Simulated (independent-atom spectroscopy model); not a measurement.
# X-ray reflectivity of MoSe₂ / SrTiO₃

Model calculation of the specular X-ray reflectivity by Parratt recursion with Névot-Croce roughness and Henke factors; no beam divergence or background; θ is the grazing angle of incidence, not 2θ. Photon energy 6930.3 eV; layers from the top.

| layer | density (g/cm³) | thickness (nm) | roughness of its top (nm) |
| --- | --- | --- | --- |
| MoSe₂ | 6.61 | 2.51 | 0.84 |
| SrTiO₃ | 5.12 | substrate | 0.25 |

(θ (°), log₁₀ R): (0.100, -0.01), (0.150, -0.02), (0.200, -0.03), (0.250, -0.05), (0.300, -0.07), (0.350, -0.16), (0.400, -0.74), (0.450, -1.12), (0.500, -1.40), (0.550, -1.62), (0.600, -1.81), (0.650, -1.97), (0.700, -2.13), (0.750, -2.27), (0.800, -2.41), (0.850, -2.54), (0.900, -2.67), (0.950, -2.80), (1.000, -2.92), (1.050, -3.05), (1.100, -3.17), (1.150, -3.30), (1.200, -3.43), (1.250, -3.56), (1.300, -3.69), (1.350, -3.83), (1.400, -3.97), (1.450, -4.12), (1.500, -4.27), (1.550, -4.43), (1.600, -4.60), (1.650, -4.79), (1.700, -4.98), (1.750, -5.20), (1.800, -5.43), (1.850, -5.70), (1.900, -6.01), (1.950, -6.36), (2.000, -6.73), (2.050, -6.91), (2.100, -6.77), (2.150, -6.58), (2.200, -6.43), (2.250, -6.32), (2.300, -6.24), (2.350, -6.20), (2.400, -6.17), (2.450, -6.16), (2.500, -6.16), (2.550, -6.17)

The reflectivity stays below one half from 0.4° on. Away from its ends the grid shows 1 minimum deeper than 0.02 in log₁₀ R, and log₁₀ R is -6.2 at 2.55°.
